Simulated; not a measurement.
BrGe:
```yaml
crystal:
  lattice:
    - [4.10975, 0.00000, 0.00000]
    - [-2.05487, 3.55915, 0.00000]
    - [0.00000, 0.00000, 37.00000]
  atoms:
    - { symbol: Ge, position: [0.33333, 0.66667, 0.49056] }
    - { symbol: Ge, position: [0.66667, 0.33333, 0.50944] }
    - { symbol: Br, position: [0.33333, 0.66667, 0.42799] }
    - { symbol: Br, position: [0.66667, 0.33333, 0.57201] }
```
Free-standing layer in the xy plane with vacuum along z and no interaction between images.

In-plane strain on the r²SCAN+D4-relaxed layer, atoms relaxed; r²SCAN+D4 in a plane-wave PAW code. Strained cells keep their symmetry and size, so buckling under compression is not allowed; words on stability below refer to the unstrained layer.

| strain x / y (%) | ΔE (meV/atom) | tension xx (N/m) | tension yy (N/m) | thickness (Å) |
|---|---|---|---|---|
| -4 / -4 | 25.1 | -3.05 | -3.05 | 5.37 |
| -2 / -2 | 5.9 | -1.35 | -1.35 | 5.35 |
| -1 / 0 | ___ | ___ | ___ | ___ |
| 0 / 0 | 0.0 | 0.00 | 0.00 | 5.33 |
| 1 / 0 | 0.5 | 0.47 | 0.10 | 5.32 |
| 2 / 2 | 5.1 | 1.05 | 1.05 | 5.31 |
| 4 / 4 | ___ | ___ | ___ | ___ |

**Question.** Fill in the missing entries.

**Answer.** 
- -1 / 0, ΔE (meV/atom): 0.6
- -1 / 0, tension xx (N/m): -0.51
- -1 / 0, tension yy (N/m): -0.11
- -1 / 0, thickness (Å): 5.33
- 4 / 4, ΔE (meV/atom): 17.8
- 4 / 4, tension xx (N/m): 1.71
- 4 / 4, tension yy (N/m): 1.71
- 4 / 4, thickness (Å): 5.29

Space group P-3m1 (capped honeycomb (chair)-type). The layer was typed in or built on a layer type; whether it exists free-standing was not checked. The r²SCAN+D4 relaxation kept the symmetry of its start; whether a distortion lowers the energy is not shown.

Potentials: the later of the program's two PAW sets.
